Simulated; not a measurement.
EuO (rock salt, Fm-3m) at seven volumes, r²SCAN (plane waves, PAW), scaled uniformly. One row is withheld.

```json
[
 {"V (Å³/atom)": "14.627", "P (GPa)": "12.17"},
 {"V (Å³/atom)": "15.109", "P (GPa)": "7.38"},
 {"V (Å³/atom)": "15.591", "P (GPa)": "3.44"},
 {"V (Å³/atom)": "16.074", "P (GPa)": "0.00"},
 {"V (Å³/atom)": "16.556", "P (GPa)": "-2.86"},
 {"V (Å³/atom)": "17.038", "P (GPa)": "-5.32"},
 {"V (Å³/atom)": "17.520", "P (GPa)": "?"}
]
```

**Question.** Fit the shown pressures and predict the withheld one.

**Answer.** P = (3/2)B₀(x^(7/2) − x^(5/2))[1 + (3/4)(B′ − 4)(x − 1)] with x = (V₀/V)^(2/3). Least squares on the six rows gives V₀ = 16.075 Å³/atom, B₀ = 104 GPa, B′ = 4.50. At V = 17.520, x = 0.9442 and P = -7.38 GPa. The run itself gave -7.41 GPa.

Symmetry was held in the r²SCAN relaxation. The final state is ferromagnetic, chosen from 4 collinear starts compared on coarse meshes (ties went to the first, and starts can fall back to one state), not a proven ground state. Textbook magnetic order: ferromagnetic. Caveat: open 4f shells can settle in a state that is not the lowest. Other orbital occupations within this spin state were not tried. No Hubbard U is applied, and EuO comes out metallic here, whereas the real compound is a semiconductor; the volumes and pressures belong to this metallic state. Spin–orbit coupling is left out wherever it is not named.

Potentials: the later of the program's two PAW sets.
